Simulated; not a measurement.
EuMg2Sb2:
```
CELL_PARAMETERS angstrom
      4.70201     0.00000     0.00000
     -2.35100     4.07206     0.00000
      0.00000     0.00000     7.71019
ATOMIC_POSITIONS crystal
  Mg 0.33333 0.66667 0.63001
  Mg 0.66667 0.33333 0.36999
  Sb 0.66667 0.33333 0.74731
  Sb 0.33333 0.66667 0.25269
  Eu 0.00000 0.00000 0.00000
```
Starting moments (μB, in the order of the atoms Mg Mg Sb Sb Eu): 0.0 0.0 -0.1 -0.1 7.1.

Relaxed with r²SCAN. Special points in fractions of this cell's reciprocal vectors: Γ (0.000, 0.000, 0.000); M (0.500, 0.000, 0.000); K (0.333, 0.333, 0.000); A (0.000, 0.000, 0.500); L (0.500, 0.000, 0.500); H (0.333, 0.333, 0.500).

### Question
List the band energies nearest the Fermi level at these points for the unnamed program at the r²SCAN level (PAW).

### Answer
In eV from the Fermi level; about four levels below and three above (degenerate sets whole), none deeper than 8.9 eV; points with the same levels are listed once.

| k | below | above |
|---|---|---|
| Γ ↑ | -0.27 -0.06 -0.02 -0.02 | 1.23 1.23 1.52 |
| M ↑ | -0.31 -0.31 -0.30 -0.26 -0.23 | 0.02 1.93 2.38 |
| K ↑ | -0.31 -0.31 -0.31 -0.30 -0.30 -0.26 | 1.40 2.54 2.54 |
| A ↑ | -0.27 -0.26 -0.15 -0.15 | 0.98 1.50 1.50 |
| L ↑ | -0.30 -0.29 -0.24 -0.18 | 0.29 1.17 1.75 |
| H ↑ | -0.31 -0.31 -0.29 -0.29 -0.27 | 1.37 1.37 2.53 |
| Γ ↓ | -2.11 -2.11 -1.06 -1.06 -0.95 | 1.10 1.53 1.95 |
| M ↓ | -3.02 -2.64 -2.53 -2.09 | 0.32 2.30 2.46 |
| K ↓ | -4.08 -2.64 -2.64 -2.54 | 1.63 3.04 3.04 |
| A ↓ | -1.77 -1.77 -1.59 -1.59 | 1.21 1.88 2.06 2.06 |
| L ↓ | -2.74 -2.74 -1.80 -1.77 | 0.73 1.07 2.08 |
| H ↓ | -3.58 -3.33 -2.23 -2.23 | 1.66 1.66 2.90 |

Space group P-3m1. The workflow started from an entry of the Crystallography Open Database (COD). Its standing as an ambient phase is unchecked. The r²SCAN relaxation kept the symmetry of its start; its stability against distortions is not shown here. Magnetic state: ferromagnetic, the only order run, not a proven ground state. The cell computed holds one magnetic atom, so no antiferromagnetic order was within reach. Caveat: open 4f shells can settle in a state that is not the lowest. Other orbital occupations within this spin state were not tried. No Hubbard U is applied. The bands do not overlap on the mesh of the run: a gap of about 0.05 eV is left, and semilocal functionals tend to make gaps too small. The Fermi level lies inside this gap, where its exact place has no physical meaning. Spin–orbit coupling is left out wherever it is not named.

Potentials: the later of the program's two PAW sets.
